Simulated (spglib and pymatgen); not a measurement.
As2Se3: one structure

The cell below is in an arbitrary setting: basis, origin, orientation and order of atoms are not standard.

```
CELL_PARAMETERS angstrom
     -8.88392     0.00000    12.05363
      0.09744    10.37672    12.05363
      4.49068    10.37672     0.00000
ATOMIC_POSITIONS crystal
  As 0.58612 0.42766 0.49630
  As 0.47240 0.78969 0.50975
  As 0.19010 0.60211 0.19733
  As 0.61620 0.14589 0.29735
  As 0.22018 0.32034 0.99838
  As 0.32542 0.71510 0.70886
  As 0.48088 0.03290 0.78582
  As 0.33390 0.95831 0.98493
  Se 0.48923 0.13210 0.38962
  Se 0.65819 0.49939 0.32836
  Se 0.61783 0.81514 0.20658
  Se 0.14811 0.24861 0.16632
  Se 0.89631 0.47994 0.26565
  Se 0.06093 0.83579 0.49196
  Se 0.65849 0.01956 0.22603
  Se 0.31707 0.61590 0.10506
  Se 0.14781 0.72844 0.26865
  Se 0.90999 0.26806 0.22903
  Se 0.18847 0.93286 0.28810
  Se 0.74537 0.91221 0.00272
```

**Question.** What is the symmetry of this crystal? Give space group, standard cell and sites.

**Answer.** Monoclinic, point group 2/m, Pearson symbol mP20; the primitive cell holds 20 atoms. Sites, in one of the equivalent choices of origin:

Space group P2₁/c (No. 14); a = 4.4907 Å, b = 10.3767 Å, c = 12.8293 Å, α = 90.00°, β = 110.03°, γ = 90.00°

```json
[
 {"atom": "As", "site": "4e", "symmetry": "1", "x": "0.3803", "y": "0.1974", "z": "0.2634"},
 {"atom": "As", "site": "4e", "symmetry": "1", "x": "0.1088", "y": "0.3219", "z": "0.4849"},
 {"atom": "Se", "site": "4e", "symmetry": "1", "x": "0.1311", "y": "0.6242", "z": "0.0991"},
 {"atom": "Se", "site": "4e", "symmetry": "1", "x": "0.3143", "y": "0.4004", "z": "0.3442"},
 {"atom": "Se", "site": "4e", "symmetry": "1", "x": "0.5486", "y": "0.2936", "z": "0.1196"}
]
```

Structure: Materials Project mp-909, relaxed with DFT. (spglib and pymatgen; tolerance 0.01 Å.)
